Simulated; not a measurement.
RbCl (rock salt, Fm-3m), a = b = c = 6.614 Å, α = β = γ = 90.00°; the cell used has 2 atoms.

Relaxed with r²SCAN. Independent-particle spectrum: no excitons, no local fields, no scissors shift; 0.1 eV broadening; ε₁ of the summed bands alone.

**Question.** Tabulate the dielectric function from DFT-r²SCAN with PAW potentials.

**Answer.** 

| E (eV) | ε₁ xx | ε₂ xx |
|---|---|---|
| 0.0 | 2.40 | 0.00 |
| 0.4 | 2.40 | 0.00 |
| 0.8 | 2.40 | 0.00 |
| 1.2 | 2.41 | 0.00 |
| 1.6 | 2.43 | 0.00 |
| 2.0 | 2.45 | 0.00 |
| 2.4 | 2.48 | 0.00 |
| 2.8 | 2.51 | 0.00 |
| 3.2 | 2.55 | 0.00 |
| 3.6 | 2.60 | 0.00 |
| 4.0 | 2.66 | 0.00 |
| 4.4 | 2.74 | 0.00 |
| 4.8 | 2.85 | 0.00 |
| 5.2 | 3.01 | 0.00 |
| 5.6 | 3.35 | 0.12 |
| 6.0 | 3.41 | 0.40 |
| 6.4 | 3.52 | 0.54 |
| 6.8 | 3.94 | 0.84 |
| 7.2 | 3.80 | 1.50 |
| 7.6 | 3.60 | 1.93 |
| 8.0 | 3.43 | 2.47 |
| 8.4 | 1.81 | 3.74 |
| 8.8 | 1.29 | 1.84 |
| 9.2 | 1.42 | 1.03 |
| 9.6 | 2.53 | 0.47 |
| 10.0 | 3.58 | 1.48 |
| 10.4 | 3.39 | 3.45 |
| 10.8 | 1.47 | 3.56 |
| 11.2 | 0.61 | 3.16 |
| 11.6 | -0.29 | 2.37 |
| 12.0 | 0.01 | 1.19 |

**Question.** From ε at 6.5 eV (xx: 3.58 + 0.57i), find n, k, the normal reflectivity and the absorption coefficient.

**Answer.** n = 1.90, k = 0.150, R = 10 %, α = 2kE/ħc = 99000 cm⁻¹.

With all bands, ε∞ without local fields is 2.43. DFPT, with local fields, gives 2.24.

Symmetry was held in the r²SCAN relaxation; phonons on a q-mesh show no instability. Scalar-relativistic: spin–orbit coupling is off unless named, which matters more the heavier the elements.

Potentials: the later of the program's two PAW sets.
